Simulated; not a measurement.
Consider the following.

ZnO:
Space group P6₃mc (No. 186); a = b = 3.230 Å, c = 5.215 Å, α = β = 90.00°, γ = 120.00°

```tsv
atom	site	symmetry	x	y	z
Zn	2b	3m.	0.6667	0.3333	0.0020
O	2b	3m.	0.3333	0.6667	0.1232
```

This is the PBEsol-relaxed structure.

**Question.** All from PBEsol in a plane-wave PAW code, unless another level is named. Give the electronic dielectric constant ε∞ (DFPT).

**Answer.** 5.30 (xx = yy), 5.35 (zz).

**Question.** Predict the largest static χ(2) component.

**Answer.** 120 pm/V.

**Question.** Predict the Born charges (a third of the trace).

**Answer.** Zn +2.13, O -2.13 e.

Space group P6_3mc (wurtzite). The PBEsol relaxation kept the symmetry of its start.

Potentials: the later of the program's two PAW sets.
